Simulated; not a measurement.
AlP (zinc blende)

```
CELL_PARAMETERS angstrom
      0.00000     2.73917     2.73917
      2.73917     0.00000     2.73917
      2.73917     2.73917     0.00000
ATOMIC_POSITIONS crystal
  P  0.25000 0.25000 0.25000
  Al 0.00000 0.00000 0.00000
```

The slice is a {100} plane (indices of the conventional cell) through the point (0.250, 0.250, 0.250) (fractional), spanned by u = [100] and v = [0 1 -1] in vectors of this cell: u (3.87 Å) and v (3.87 Å, at 90° to u). It covers one period; positions are fractions (u, v).

All values below come from r2SCAN (plane waves to 500 eV, PAW, scalar-relativistic). k mesh 10×10×10. Near the nuclei the fields are pseudised (PAW); where an atom keeps semicore shells as valence, they peak there. AlP was relaxed with its symmetry unable to fall. The PAW data are the program's earlier set.

**Question.** Sketch the density of the lowest conduction band (whole band as if filled, smooth part) on this plane as a map.

**Answer.** 
```
|001155889988665544444444444444444455668899885511|
|335577999988665544444444554444444455668899997755|
|778899999977555544445555555555444455557799999988|
|999999997766555544555555555555554455556677999999|
|888888776655554455555555555555555544555566778888|
|666666555555555555555555665555555555555555556666|
|555555555544555555555566666655555555554455555555|
|444444444455555555556666666666555555555544444444|
|444444445555555555666666666666665555555555444444|
|444444555555555566666666666666666655555555554444|
|444444555555556666666666666666666666555555554444|
|444455555555666666666666666666666666665555555544|
|444444555555556666666666666666666666555555554444|
|444444555555555566666666666666666655555555554444|
|444444445555555555666666666666665555555555444444|
|444444444455555555556666666666555555555544444444|
|555555555544555555555566666655555555554455555555|
|666666555555555555555555665555555555555555556666|
|888888776655554455555555555555555544555566778888|
|999999997766555544555555555555554455556677999999|
|778899999977555544445555555555444455557799999988|
|335577999988665544444444554444444455668899997755|
|001155889988665544444444444444444455668899885511|
|000033779988665544444444444444444455668899773300|
```
Scale: ten equal steps from 0.002 (start of '0') to 0.084 (end of '9'), in the order '0123456789'. Values: density of the lowest conduction band (whole band as if filled, smooth part) in e/Å³. The map has 24 points along u (two characters each, u = 0 at the left) and 24 along v (v = 0 in the bottom row).
